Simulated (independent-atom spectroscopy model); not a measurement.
Simulated without chemical shifts from Dirac-Slater cross sections, dipole angular factors and TPP-2M paths; analyser transmission is flat. The TPP-2M gap parameter is set to 0, which shortens the paths if the solid is an insulator. At this photon energy non-dipole terms are ignored and TPP-2M is extrapolated. Listed are full shells bound by more than 14 eV, with kinetic energy above 150 eV and area above 1 % of the strongest (a doublet is listed only if both partners pass the cuts on binding and kinetic energy, and then whole if its stronger partner passes 1 %); Auger lines and the 2s levels of N, O and F are left out, and shallow levels are bands in real solids. Conditions: photon energy 9251.7 eV, 54.7° between source and analyser; density 7.79 g/cm³.

Question: Which composition gives this spectrum?

| binding energy (eV) | relative intensity |
| --- | --- |
| 50.9 | 1.3 |
| 55.7 | 0.74 |
| 87.1 | 1.4 |
| 95.6 | 7.5 |
| 102.5 | 1.2 |
| 105.3 | 0.92 |
| 153.2 | 4.3 |
| 196.0 | 4.3 |
| 205.8 | 2.5 |
| 274.7 | 3.2 |
| 335.2 | 1.4 |
| 340.5 | 1.0 |
| 528.2 | 5.9 |
| 532.3 | 7.7 |
| 537.5 | 4.3 |
| 559.9 | 4.4 |
| 671.6 | 7.2 |
| 766.4 | 24.1 |
| 812.7 | 14.0 |
| 836.0 | 6.1 |
| 853.0 | 4.5 |
| 940.0 | 19.0 |
| 1128.0 | 18.6 |
| 1209.0 | 10.8 |
| 1362.0 | 12.4 |
| 3173.0 | 36.7 |
| 3330.0 | 20.8 |
| 3604.0 | 26.7 |
| 4132.0 | 100.0 |
| 4380.0 | 56.4 |
| 4698.0 | 56.5 |
| 5483.0 | 61.9 |
| 5891.0 | 33.6 |
| 6266.0 | 25.1 |

In this model the signal per atom, relative to the largest, is 0.592 for the peak at 3173.0, 0.807 for the peak at 4132.0, 1.00 for the peak at 5483.0.

A. LaSb₂Pd₂
B. LaSb₂Pd
C. LaSbPd
D. La₂Sb₄Pd

Answer: B. Assignments: 50.9 Pd 4p3/2, 55.7 Pd 4p1/2, 87.1 Pd 4s, 95.6 Sb 4p, 102.5 La 4d5/2, 105.3 La 4d3/2, 153.2 Sb 4s, 196.0 La 4p3/2, 205.8 La 4p1/2, 274.7 La 4s, 335.2 Pd 3d5/2, 340.5 Pd 3d3/2, 528.2 Sb 3d5/2, 532.3 Pd 3p3/2, 537.5 Sb 3d3/2, 559.9 Pd 3p1/2, 671.6 Pd 3s, 766.4 Sb 3p3/2, 812.7 Sb 3p1/2, 836.0 La 3d5/2, 853.0 La 3d3/2, 940.0 Sb 3s, 1128.0 La 3p3/2, 1209.0 La 3p1/2, 1362.0 La 3s, 3173.0 Pd 2p3/2, 3330.0 Pd 2p1/2, 3604.0 Pd 2s, 4132.0 Sb 2p3/2, 4380.0 Sb 2p1/2, 4698.0 Sb 2s, 5483.0 La 2p3/2, 5891.0 La 2p1/2, 6266.0 La 2s. Intensity over signal per atom gives Pd 36.7/0.592 ≈ 62, Sb 100.0/0.807 ≈ 120, La 61.9/1.00 ≈ 62, in the ratio 1 : 2 : 1.
